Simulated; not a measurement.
Given:

MgZn₂O₃:
```
MgZn2O3
1.0
    2.97170     0.00000     0.00000
   -1.48585     2.57357     0.00000
    0.00000     0.00000     7.24111
Mg Zn O
1 2 3
Cartesian
  0.00000   0.00000   0.00000
  0.00000   1.71571   4.83995
  1.48585   0.85786   2.40117
  0.00000   1.71571   1.17122
  1.48585   0.85786   6.06989
  0.00000   0.00000   3.62056
```

This is the LDA-relaxed structure.

All from LDA in a plane-wave PAW code, unless another level is named. Give the electronic dielectric constant ε∞ (DFPT).

4.44 (xx = yy), 4.32 (zz).

What about the static dielectric constant ε0 (ions relaxed, cell fixed)?

19.4 (xx = yy), 16.5 (zz).

Next, the Born charges (a third of the trace)?

Mg +2.17, Zn +2.27, O -2.27 to -2.22 e.

Space group P-3m1. The workflow started from a Materials Project entry (that database holds measured and hypothetical structures alike); the Crystallography Open Database copy checked does not list it. With Mg and Zn taken as one species the cell has the higher symmetry Fm-3m, so it may be an ordered model of a mixed-site phase. Whether it is the stable phase at ambient conditions was not checked. The cell was relaxed with LDA under the symmetry of its start; phonons on a q-mesh show no instability.

Potentials: the later of the program's two PAW sets.
